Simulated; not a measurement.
Yb (fcc (Cu type)), relaxed and computed with several functionals (plane waves, PAW).

```json
[
 {"functional": "r²SCAN+D4", "a (Å)": "5.177"},
 {"functional": "r²SCAN", "a (Å)": "5.199"},
 {"functional": "PBEsol", "a (Å)": "5.069"},
 {"functional": "PBE+D3(BJ)", "a (Å)": "5.090"},
 {"functional": "PBE", "a (Å)": "5.222"},
 {"functional": "LDA", "a (Å)": "?"}
]
```

Q: What belongs in the gaps?

A: 
- LDA, a (Å): 4.915

The 4f shell is in the valence, and the state reached may lie above the lowest one. Relaxed far from the usual cell of the phase: Yb, fcc (Cu type) with r²SCAN+D4; Yb, fcc (Cu type) with PBEsol; Yb, fcc (Cu type) with PBE+D3(BJ); Yb, fcc (Cu type) with LDA. Began spin-polarised and lost the moments: Yb, fcc (Cu type) with r²SCAN+D4; Yb, fcc (Cu type) with r²SCAN; Yb, fcc (Cu type) with PBEsol; Yb, fcc (Cu type) with PBE+D3(BJ); Yb, fcc (Cu type) with PBE; Yb, fcc (Cu type) with LDA. All cells were relaxed under the symmetry of their starts (and spin orders); stability against distortions was not tested throughout. No Hubbard U is applied. Scalar-relativistic: spin–orbit coupling is off unless named, which matters more the heavier the elements.

Potentials: the later of the program's two PAW sets.

The program is a plane-wave DFT code.
